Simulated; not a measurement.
Y started on a Pb site next to a Pb vacancy in rocksalt PbS, 63 atoms, charge +1

All numbers below come from an electronic-structure code, DFT, PBEsol, PAW, plane waves.

Command:

```sh
dft run in.yaml --threads 4 --pin off --max-ram 42750MiB --runs-dir r --events-out ev --progress --plain --backend cuda --devices 0, --max-vram 37GiB
```

The input less its lattice and atoms:

```yaml
crystal:
  symmetry: { detect: false }
kpoints:
  mp_grid: { grid: [1, 1, 1], shift: [0.25, 0.25, 0.25] }
hamiltonian:
  xc: pbesol
total_charge: 1
scf:
  occupations: { method: fermi_dirac, width: 0.01 }
relax:
  f_tol: 0.03
  max_steps: 80
  escape_saddle: false
  adjacent_minimum: "off"
output:
  forces: true
  eigenvalues: true
  populations: true
  charged_corrections: { epsilon: 170 }
```

Start:

```
S Pb Y
1.0
    11.80000    0.00000    0.00000
     0.00000   11.80000    0.00000
     0.00000    0.00000   11.80000
S Pb Y
32 30 1
Cartesian
  2.9692 0.0093 0.0164
  2.9274 11.7660 5.9290
  2.9490 5.9422 0.0145
  2.9541 5.9057 5.8905
  8.8303 11.7969 11.7983
  8.8631 0.0119 5.9156
  8.8795 5.9323 11.7868
  8.8550 5.9146 5.8859
  0.0187 2.9186 0.0246
  0.0089 2.9193 5.9045
  0.0200 8.8393 0.0013
  11.7798 8.8740 5.9156
  5.9000 2.9270 0.0072
  5.9087 2.9143 5.8672
  5.8570 8.8615 0.0226
  5.8716 8.8153 5.9174
  11.7810 11.7943 2.9665
  11.7683 11.7775 8.8693
  11.7801 5.8920 2.9569
  0.0581 5.8994 8.8625
  5.9210 11.7722 2.9545
  5.9219 0.0065 8.8445
  5.9072 5.9089 2.9650
  5.8637 5.8906 8.7992
  2.9252 2.9456 2.9384
  2.9566 2.9623 8.8551
  2.9582 8.8830 2.9464
  2.9691 8.8791 8.8582
  8.8498 2.9426 2.9477
  8.8212 2.9806 8.8623
  8.8403 8.8381 2.9476
  8.8329 8.8699 8.8432
  11.7950 11.7946 11.7887
  0.0164 0.0084 5.8856
  11.7934 5.9290 0.0251
  11.7980 5.9293 5.9242
  5.8758 11.7871 11.7850
  5.8958 0.0178 5.8779
  5.8758 5.9048 11.7951
  2.9502 2.9247 0.0033
  2.9453 8.8620 11.7498
  2.9751 8.8476 5.8827
  8.8528 2.9825 0.0536
  8.8647 2.9480 5.8932
  8.8650 8.8612 0.0065
  8.8715 8.8649 5.9206
  2.9349 0.0122 2.9883
  2.9540 11.7756 8.8128
  2.9255 5.9118 2.9663
  2.9848 5.9407 8.8606
  8.8263 0.0052 2.9556
  8.8583 11.7929 8.8857
  8.8551 5.8938 2.9545
  8.8595 5.9054 8.8457
  0.0332 2.9346 2.9456
  11.7680 2.9346 8.8563
  0.0081 8.7964 2.9432
  11.7803 8.8538 8.8503
  5.9087 2.9435 2.9614
  5.8733 2.9376 8.8800
  5.9445 8.8344 2.9816
  5.9063 8.8535 8.8892
  5.9199 5.8888 5.9342
```

Steps:

| step | energy less the first (eV) | largest force component (eV/Å) |
| --- | --- | --- |
| start | 0.000 | 1.053 |
| 1 | -0.794 | 0.221 |
| 2 | -0.858 | 0.089 |
| 3 | -0.872 | 0.062 |
| 4 | -0.877 | 0.022 |

A structure on the way, about -0.86 eV from the start:

```xyz
63
Lattice="11.8000 0.0000 0.0000 0.0000 11.8000 0.0000 0.0000 0.0000 11.8000" Properties=species:S:1:pos:R:3 pbc="T T T"
S     2.9454    0.0112    0.0080
S     2.9573   11.7682    5.9190
S     2.9705    5.9053    0.0026
S     3.1184    5.9312    5.9095
S     8.8525   11.7985   11.7942
S     8.8300   11.7977    5.9028
S     8.8486    5.8867   11.7952
S     8.6732    5.8940    5.9031
S     0.0062    2.9325    0.0033
S    11.7660    2.9482    5.9172
S    11.7979    8.8401    0.0004
S    11.7793    8.8231    5.9110
S     5.8994    2.9619   11.7951
S     5.9374    3.1132    5.9014
S     5.8877    8.8406   11.7906
S     5.8826    8.6641    5.8982
S     0.0148    0.0167    2.9457
S    11.7903   11.7894    8.8777
S     0.0077    5.9089    2.9518
S    11.7940    5.8852    8.8486
S     5.9072    0.0111    2.9640
S     5.8871   11.7987    8.8622
S     5.9006    5.9019    3.1099
S     5.8918    5.8941    8.6953
S     2.9479    2.9567    2.8779
S     2.9358    2.9284    8.9333
S     2.9360    8.8674    2.9420
S     2.9457    8.8536    8.8863
S     8.8524    2.9421    2.9277
S     8.8571    2.9488    8.8734
S     8.8434    8.8504    2.9316
S     8.8573    8.8621    8.8590
Pb    0.0069    0.0133    0.0014
Pb    0.0617    0.0633    5.8979
Pb    0.0131    5.8946    0.0065
Pb    0.0875    5.8360    5.9056
Pb    5.8782    0.0151    0.0107
Pb    5.8374    0.1279    5.8980
Pb    5.8773    5.8941    0.0231
Pb    2.9472    2.9387    0.0059
Pb    2.9464    8.8505    0.0030
Pb    2.9598    8.8588    5.8915
Pb    8.8548    2.9446    0.0184
Pb    8.8691    2.9431    5.9019
Pb    8.8564    8.8487    0.0107
Pb    8.8625    8.8600    5.9010
Pb    2.9511    0.0646    3.0248
Pb    2.9293    0.0405    8.7691
Pb    2.9525    5.8544    3.0193
Pb    2.9457    5.8325    8.7954
Pb    8.8590    0.0158    2.9668
Pb    8.8478    0.0074    8.8415
Pb    8.8655    5.8943    2.9788
Pb    8.8498    5.8703    8.8441
Pb    0.0863    2.9528    3.0217
Pb    0.0487    2.9283    8.7862
Pb    0.0160    8.8563    2.9686
Pb    0.0024    8.8462    8.8285
Pb    5.8542    2.9581    3.0241
Pb    5.8311    2.9403    8.8064
Pb    5.8991    8.8642    2.9738
Pb    5.8896    8.8558    8.8351
Y     5.8543    5.8648    5.9194
```

End:

```xyz
63
Lattice="11.8000 0.0000 0.0000 0.0000 11.8000 0.0000 0.0000 0.0000 11.8000" Properties=species:S:1:pos:R:3 pbc="T T T"
S     2.9407    0.0106    0.0076
S     2.9578   11.7799    5.9112
S     2.9662    5.8897    0.0070
S     3.0920    5.9195    5.9107
S     8.8486    0.0013   11.7994
S     8.8310   11.7866    5.9038
S     8.8438    5.8865   11.7972
S     8.6425    5.8859    5.9039
S     0.0099    2.9371    0.0029
S    11.7780    2.9569    5.9076
S     0.0018    8.8442    0.0005
S    11.7838    8.8284    5.9054
S     5.8895    2.9643    0.0024
S     5.9174    3.0898    5.9055
S     5.8879    8.8416   11.7949
S     5.8838    8.6357    5.9026
S     0.0096    0.0085    2.9371
S    11.7899   11.7888    8.8686
S     0.0078    5.8918    2.9545
S    11.7977    5.8820    8.8565
S     5.8926    0.0085    2.9582
S     5.8819   11.7985    8.8605
S     5.8946    5.8954    3.1026
S     5.8881    5.8894    8.7048
S     2.9581    2.9612    2.8773
S     2.9264    2.9267    8.9455
S     2.9405    8.8700    2.9281
S     2.9419    8.8478    8.8865
S     8.8641    2.9420    2.9228
S     8.8474    2.9429    8.8808
S     8.8471    8.8491    2.9306
S     8.8529    8.8543    8.8652
Pb    0.0070    0.0072    0.0023
Pb    0.0593    0.0623    5.9044
Pb    0.0145    5.8878    0.0067
Pb    0.1627    5.8255    5.9021
Pb    5.8853    0.0174    0.0039
Pb    5.8221    0.1779    5.9019
Pb    5.8976    5.8994    0.0135
Pb    2.9532    2.9526    0.0109
Pb    2.9477    8.8545    0.0079
Pb    2.9581    8.8725    5.9031
Pb    8.8582    2.9471    0.0079
Pb    8.8753    2.9570    5.9012
Pb    8.8483    8.8466    0.0046
Pb    8.8563    8.8558    5.8991
Pb    2.9558    0.0725    3.0278
Pb    2.9320    0.0455    8.7835
Pb    2.9650    5.8631    3.0187
Pb    2.9456    5.8345    8.8010
Pb    8.8627    0.0210    2.9823
Pb    8.8306    0.0033    8.8200
Pb    8.8775    5.8967    2.9850
Pb    8.8543    5.8743    8.8298
Pb    0.0785    2.9570    3.0284
Pb    0.0480    2.9329    8.7840
Pb    0.0212    8.8618    2.9833
Pb    0.0033    8.8307    8.8203
Pb    5.8695    2.9641    3.0146
Pb    5.8341    2.9469    8.8021
Pb    5.8973    8.8777    2.9862
Pb    5.8767    8.8554    8.8293
Y     5.8493    5.8516    5.9091
```

The calculation finished and met its thresholds.

Time: 8.4 s of wall time on one NVIDIA H100 with 4 processor threads, on a host shared with other runs; peak host memory 1.6 GiB.

**Question.** How much energy did the relaxation gain, and which atom moved most?

**Answer.** 0.88 eV in 4 steps, from a start with small random displacements; atom 8 (S) moved 0.22 Å, the median atom 0.05 Å (drift of the whole cell removed).

The run had no spin, and a state with a moment may lie lower. The one k point has no symmetry partners, which can distort the end along one axis.
